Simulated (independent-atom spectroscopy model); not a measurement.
**X-ray fluorescence of LaMg₂Pd**

Material: LaMg₂Pd, density 5.146 g/cm³ (from a DFT-relaxed cell). Simulated primary fluorescence of a thick homogeneous sample (Sherman equation, xraylib cascade cross sections); no secondary enhancement or detector response. Only a fixed set of main lines is modelled (Kα, Kβ; from Sc Lℓ, Lη, Lα, Lβ1-4,6,15, Lγ1-3; from Gd Mα and Mβ, which are rough), and Siegbahn partners within 80 eV are merged at their weighted mean. Lines under 1 keV or 0.3 % are left out.

Input settings:

```yaml
task: "xrf"
elements: ["La", "Mg", "Pd"]
counts: [1, 2, 1]
density: 5.146   # g/cm^3
photon_energy: 30.0   # keV
incidence_angle: 45   # deg
take_off_angle: 45   # deg
```

Conditions: 30 keV photons, incidence 45°, take-off 45° from the surface.

```tsv
energy (keV)	assignment	relative intensity	depth (μm)
2.838	Pd Lα1,2	0.32	1.6
21.020	Pd Kα2	52.3	38
21.177	Pd Kα1	100.0	38
23.809	Pd Kβ1,3	31.3	44
24.299	Pd Kβ2	5.4	45
```

The depth is the 1/e sampling depth of each line in this geometry.

No peak is listed for La, Mg: its lines are not excited, lie outside the range or fall under the cut.
